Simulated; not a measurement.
Input:

Input:
```yaml
crystal:
  lattice:
    - [-1.3642385047, 1.9554457289, 4.1080057647]
    - [1.3642385047, -1.9554457289, 4.1080057647]
    - [1.3642385047, 1.9554457289, -4.1080057647]
  atoms:
    - { symbol: Mo, position: [0.0, 0.0, 0.0] }
    - { symbol: Pt, position: [0.6634001983, 0.6634001983, 0.0] }
    - { symbol: Pt, position: [0.3365998017, 0.3365998017, 0.0] }
kpoints:
  mp_grid: { grid: [18, 18, 18] }
  band_path:
    path:
      - [[0.0, 0.0, 0.0], [0.5, 0.5, -0.5], [0.2775713814, 0.7224286186, -0.2775713814]]  # Γ-X-F_2
      - [[-0.2775713814, 0.2775713814, 0.2775713814], [0.0, 0.0, 0.0], [0.3066460269, -0.3066460269, 0.3066460269]]  # Σ_0-Γ-Y_0
      - [[0.6933539731, 0.3066460269, -0.3066460269], [0.5, 0.5, -0.5]]  # U_0-X
      - [[0.0, 0.0, 0.0], [0.0, 0.5, 0.0], [0.25, 0.25, 0.25], [0.5, 0.0, 0.0], [0.0, 0.0, 0.0], [0.0, 0.0, 0.5], [0.25, 0.25, 0.25]]  # Γ-R-W-S-Γ-T-W
    npoints: 10
basis: { xc_grid: 2 }
hamiltonian:
  xc: lda
  pseudopotentials: { kind: paw }
scf:
  n_extra_bands: 8
  convergence: { dr2_threshold: 0.0000000001 }
  occupations: { method: gaussian, width: 0.1 }
checkpoint: { write: metal.run }
output:
  forces: true
  stress: true
  eigenvalues: true
  cutoff_correction: 700 eV
  dos:
    e_range: [-15.0, 12.0]
    de: 0.05
    nscf_kmesh: { grid: [27, 27, 27] }
    projected: { site_lists: { cell: [Mo, Pt] } }
```

Output (shortened):

```
basis.fft_grid_basis auto: the FFT boxes are laid along the combinations [[1, 0, 1], [0, 1, 1], [0, 0, 1]] of the cell's own vectors, 3.911, 2.728 and 4.750 Å …
Pseudopotential: Mo, paw, valence charge 14
Pseudopotential: Pt, paw, valence charge 18
Functional definition: SPW92
Crystal: 3 atoms, lattice volume = 43.836 Å³
Basis set: ecut = 420 eV, 851 PW (Γ), FFT grids on a1+a3, a2+a3, a3, exchange–correlation on 54×40×64 points (8 copies of the dense FFT grid, shifted against one another)
Bands: 33, of which v1, the nominal top of the filled ones, is band 25 counted from 1 (24 counted from 0)
Symmetry: 8 space group operations
Space group: Immm (ITA 71), of the structure as read, at distance tolerance 3.5e-5 Å
k-points: 865 of 5832
SCF iter   1: F=—  HF=-29334.084030 eV  |F-HF|=—  |Δ(HF+E_count)|=         —  Δρ=7.56e-3  dr2=8.99e-3  ethr=1.77e-3  ⟨swp⟩=5.5  Hψ=108101  notcnv=0  defer=242
preconditioner: auto → Kerker (q_TF=auto, 2.789 Å⁻¹)
SCF iter   2: F=—  HF=-29334.084700 eV  |F-HF|=—  |Δ(HF+E_count)|=   6.70e-4  Δρ=4.12e-3  dr2=2.47e-3  ethr=1.80e-5  ⟨swp⟩=1.8  Hψ=41310  notcnv=0  defer=273
SCF iter   3: F=—  HF=-29334.084337 eV  |F-HF|=—  |Δ(HF+E_count)|=   3.63e-4  Δρ=2.92e-4  dr2=2.53e-5  ethr=4.95e-6  ⟨swp⟩=2.7  Hψ=44190  notcnv=0  defer=273
SCF iter   4: F=—  HF=-29334.084334 eV  |F-HF|=—  |Δ(HF+E_count)|=   3.34e-6  Δρ=8.54e-5  dr2=3.30e-6  ethr=5.06e-8  ⟨swp⟩=2.2  Hψ=45932  notcnv=0  defer=273
SCF iter   5: F=—  HF=-29334.084333 eV  |F-HF|=—  |Δ(HF+E_count)|=   1.21e-6  Δρ=1.75e-5  dr2=1.40e-7  ethr=6.59e-9  ⟨swp⟩=2.1  Hψ=34621  notcnv=0  defer=273
SCF iter   6: F=—  HF=-29334.084333 eV  |F-HF|=—  |Δ(HF+E_count)|=   4.03e-8  Δρ=4.03e-6  dr2=7.30e-9  ethr=2.80e-10  ⟨swp⟩=2.0  Hψ=36484  notcnv=0  defer=273
SCF iter   7: F=—  HF=-29334.084333 eV  |F-HF|=—  |Δ(HF+E_count)|=   1.32e-9  Δρ=8.27e-7  dr2=2.26e-10  ethr=1.46e-11  ⟨swp⟩=2.0  Hψ=37134  notcnv=0  defer=273
SCF iter   8: F=-29334.084333 eV  HF=-29334.084333 eV  |F-HF|=0.00e0  |Δ(HF+E_count)|=  3.64e-11  Δρ=1.54e-7  dr2=6.71e-12  ethr=1.00e-12  ⟨swp⟩=7.6  Hψ=105597  notcnv=0
SCF 1 converged in 8 iterations: F = -29334.084333 eV  dr2 = 6.71e-12
NSCF: frozen V_eff on 114 k-points
NSCF: frozen V_eff on 2744 k-points
SCF converged after 8 iterations
Free energy (F): -29334.084333 eV
Harris-Foulkes:  -29334.084333 eV  (|F-HF|=0.00e0)
Internal energy: -29334.074798 eV  (E = F + TS)
E sigma→0 (E₀):  -29334.079565 eV
Entropy (-TS):   -0.009535 eV (-3.178 meV/atom)
Estimated correction to a cutoff of 700 eV: -0.003194 eV
Fermi energy:    23.813797 eV
--- Per-component energies (eV) ---
  E_band       = -285.916945
  E_kinetic    = 1722.534546
  E_local      = -3674.452742  (includes V_loc(G=0)·N_el)
  E_nonlocal   = 558.501153
  E_hartree    = 1341.582672
  E_xc         = -706.463676
  E_vxc        = -838.372481  (∫ρ·V_xc dr)
  E_paw        = -21444.303316  (= ΣΔE_a)
  E_vpaw       = -737.293179  (= ΣTr[D̂ρ^β])
  E_aug_tail   = 0.000354  (compensation charges beyond the density's cutoff)
  E_ewald      = -7132.874342
  E_core_change = 1.400555  (= ΣΔE_core)
  E_smearing   = -0.009535  (= −TS)
  E_closure    = 0.000000  (closes the sum)
  Σ components = -29334.084333   (vs F -29334.084333, Δ=0.00e0)
  [band-id]    e_kinetic+e_local+e_nonlocal+2·e_hartree+e_vxc+e_vpaw+e_augmentation_tail = -285.917007   (vs E_band -285.916945, Δ=-6.26e-5)
--- Forces (eV/Å), atoms counted from 1 ---
  atom   1  Mo     0.00000000     0.00000000     0.00000000
  atom   2  Pt     0.00000000     0.00000000    -0.00009370
  atom   3  Pt     0.00000000     0.00000000     0.00009370
  max |Σ_I F_I| component: 0.0 eV/Å
--- Stress (GPa, compression-positive) ---
        0.002257       0.000000       0.000000
        0.000000       0.003786       0.000000
        0.000000       0.000000       0.001496
  P = ⅓ Tr σ = 0.0025 GPa (0.025 kbar)
--- Band table (eV; the first three rows and the last of 865) ---
  k-point 0: bands = ["-75.3424", "-75.3118", "-37.5227", "-29.6236", "-29.5674", "-29.3665", "-29.3529", "-29.3074", "-29.2382", "-11.7259", "-11.6698", "-11.0763", "13.6975", "17.2569", "18.1290", "18.6546", "18.8574", "19.4047", "19.7739", "20.0071", …
  k-point 1: bands = ["-75.3417", "-75.3117", "-37.5194", "-29.6230", "-29.5647", "-29.3676", "-29.3556", "-29.3116", "-29.2483", "-11.7223", "-11.6676", "-11.1066", "13.8293", "17.3448", "18.2002", "18.6356", "18.7932", "19.4011", "19.6463", "20.0075", …
  k-point 2: bands = ["-75.3395", "-75.3114", "-37.5098", "-29.6208", "-29.5570", "-29.3717", "-29.3679", "-29.3193", "-29.2765", "-11.7119", "-11.6613", "-11.1931", "14.2095", "17.5955", "18.3839", "18.5530", "18.5826", "19.3766", "19.4683", "19.9244", …
  k-point 864: bands = ["-75.3335", "-75.3207", "-37.5252", "-29.5876", "-29.5256", "-29.4457", "-29.3462", "-29.3229", "-29.2227", "-11.7402", "-11.6656", "-11.0749", "15.7810", "16.1367", "16.7515", "17.3843", "18.4257", "19.6386", "19.7734", "20.6048", …
```

Cost: about 4 core-minutes (a rough figure) on shared cores.

The workflow started from a Materials Project entry (that database holds measured and hypothetical structures alike); the Crystallography Open Database files this formula in space group No. 71, but the cells were not matched. Its standing as an ambient phase is unchecked. The LDA relaxation kept the symmetry of its start; of distortions, only those at the zone centre were tested. The run is not spin-polarised. Spin–orbit coupling is left out wherever it is not named.

Potentials: the later of the program's two PAW sets.

The program is a plane-wave DFT code.
